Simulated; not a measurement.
A starting guess for TaAl:

```yaml
crystal:
  lattice:
    - [2.82234, 0.00000, 0.00000]
    - [0.00000, 2.82234, 0.00000]
    - [0.00000, 0.00000, 3.91157]
  atoms:
    - { symbol: Ta, position: [0.00000, 0.00000, 0.00000] }
    - { symbol: Al, position: [0.50000, 0.50000, 0.50000] }
```

### Question
What pressure does DFT-r²SCAN with PAW potentials find here?

### Answer
11.0 GPa.

### Question
Cell and atoms are relaxed under the start's symmetry. What changes?

### Answer
The volume grows by 6.3 % and the energy changes by -47 meV/atom; space group P4/mmm. Structure at the end of this first relaxation, on a 12×12×9 k-mesh:
```yaml
crystal:
  lattice:
    - [2.81489, 0.00000, 0.00000]
    - [0.00000, 2.81489, 0.00000]
    - [0.00000, 0.00000, 4.18169]
  atoms:
    - { symbol: Ta, position: [0.00000, 0.00000, 0.00000] }
    - { symbol: Al, position: [0.50000, 0.50000, 0.50000] }
```

The start of the workflow was typed in or built on a structure type; neither database checked (COD, Materials Project) lists it. Whether it is the stable phase at ambient conditions was not checked. Symmetry was held in the r²SCAN relaxation; whether a distortion lowers the energy is not shown. The run is not spin-polarised. Spin–orbit coupling is left out wherever it is not named.

Potentials: the earlier of the program's two PAW sets. The files were generated under PBE; for other functionals the program regenerates the frozen cores, and for LDA and PBEsol the local potential too.
